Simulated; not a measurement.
Ge, P-4m2 layer, relaxed and computed with two functionals (plane waves, PAW).

```json
[
 {"functional": "PBE", "a (Å)": "(withheld)", "thickness (Å)": "(withheld)"},
 {"functional": "r²SCAN+D4", "a (Å)": "5.649", "thickness (Å)": "0.28"}
]
```

Task: What belongs in the gaps?

Result: 
- PBE, a (Å): 5.786
- PBE, thickness (Å): 0.41

All cells were relaxed under the symmetry of their starts (and spin orders); stability against distortions was not tested throughout. Spin–orbit coupling is left out wherever it is not named. Constructed layers (a layer type filled with these elements): Ge, P-4m2 layer; Ge, P-4m2 layer.

Potentials: the later of the program's two PAW sets.

The program is a plane-wave DFT code.
